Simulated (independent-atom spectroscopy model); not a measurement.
# GdGe: microprobe k-ratios

Material: GdGe, density 8.173 g/cm³ (from a DFT-relaxed cell). k-ratios are calculated against notional pure-element standards by Monte Carlo with 8000 tracks; absorption is included, secondary fluorescence is not, and H to Be give no line.

Beam 20 keV at normal incidence, take-off angle 40°.

```csv
line,mass share (%),k-ratio,k / mass fraction,escaping fraction,mean depth (nm)
Gd Lα,68.4,0.667,0.97,0.93,290
Ge Lα,31.6,0.312,0.99,0.54,370
```

Run: 0.96 s of CPU time on 1 thread of Intel(R) Xeon(R) Processor @ 2.60GHz (shared host), peak memory 0.87 GiB. The time includes the standards where they had not yet been cached.
